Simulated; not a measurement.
A starting guess for SiW:

```yaml
crystal:
  lattice:
    - [0.00000, 2.72789, 2.72789]
    - [2.72789, 0.00000, 2.72789]
    - [2.72789, 2.72789, 0.00000]
  atoms:
    - { symbol: Si, position: [0.00000, 0.00000, 0.00000] }
    - { symbol: W, position: [0.50000, 0.50000, 0.50000] }
```

Task: What pressure does plane-wave PAW r²SCAN find here?

Result: -29.9 GPa.

Task: Cell and atoms are relaxed under the start's symmetry. What changes?

Result: The volume shrinks by 23.1 % and the energy changes by -552 meV/atom; space group Fm-3m. Structure at the end of this first relaxation, on a coarse k-mesh:
```yaml
crystal:
  lattice:
    - [0.00000, 2.49952, 2.49952]
    - [2.49952, 0.00000, 2.49952]
    - [2.49952, 2.49952, 0.00000]
  atoms:
    - { symbol: Si, position: [0.00000, 0.00000, 0.00000] }
    - { symbol: W, position: [0.50000, 0.50000, 0.50000] }
```

The cell is a constructed one: a structure type filled with these elements; neither database checked (COD, Materials Project) lists it. Its standing as an ambient phase is unchecked. The cell was relaxed with r²SCAN under the symmetry of its start; whether a distortion lowers the energy is not shown. No spin polarisation was allowed. Scalar-relativistic: spin–orbit coupling is off unless named, which matters more the heavier the elements.

Potentials: the later of the program's two PAW sets.
